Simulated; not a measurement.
ScRhN2 in space group R-3m (No. 166; Sc on 3b, Rh on 3a, N on 6c), PBEsol in a plane-wave PAW code, all energies at zero smearing, with the estimated change up to a 700 eV cutoff added, with one set of potentials and settings (totals compare only within such a set). Cell of 4 atoms (1 Sc, 1 Rh, 2 N): -9208.338 eV.

```csv
element,reference phase,E (eV/atom)
Sc,"P6_3/mmc, 2 atoms in the cell",-2111.3699
Rh,"Fm-3m, 1 atoms in the cell",-6338.7479
N,"P2_13, 8 atoms in the cell",-378.4882
```

Formation energy per atom, worked out: (-9208.338 − 1×(-2111.3699) − 1×(-6338.7479) − 2×(-378.4882))/4 = -0.311 eV/atom (-30 kJ per mol of atoms), at 0 K, without zero-point energy or fitted corrections.

The start of the workflow was typed in or built on a structure type; neither database checked (COD, Materials Project) lists it. Its standing as an ambient phase is unchecked. The PBEsol relaxation kept the symmetry of its start; whether a distortion lowers the energy is not shown. The workflow began spin-polarised and lost its moments. The references are the lowest solids computed at this level, not always the standard phases (solids in place of the gases).

Potentials: the later of the program's two PAW sets.
